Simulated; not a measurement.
EuS (rock salt, space group No. 225) at seven volumes, PBE (plane waves, PAW), scaled uniformly. One row is withheld.

| V (Å³/atom) | P (GPa) |
|---|---|
| 22.774 | 5.90 |
| 23.525 | 3.64 |
| 24.276 | ? |
| 25.027 | 0.00 |
| 25.778 | -1.40 |
| 26.529 | -2.62 |
| 27.279 | -3.67 |

Question: Fit the shown pressures and predict the withheld one.

Answer: P = (3/2)B₀(x^(7/2) − x^(5/2))[1 + (3/4)(B′ − 4)(x − 1)] with x = (V₀/V)^(2/3). Least squares on the six rows gives V₀ = 25.035 Å³/atom, B₀ = 51.1 GPa, B′ = 4.19. At V = 24.276, x = 1.0207 and P = 1.68 GPa. The run itself gave 1.70 GPa.

Space group Fm-3m (rock salt). The PBE relaxation kept the symmetry of its start. Magnetic state: ferromagnetic, chosen from 3 collinear starts compared on coarse meshes (ties went to the first, and starts can fall back to one state), not a proven ground state. The 4f shell is in the valence, and the state reached may lie above the lowest one. No Hubbard U is applied. Scalar-relativistic: spin–orbit coupling is off unless named, which matters more the heavier the elements.

Potentials: the later of the program's two PAW sets.
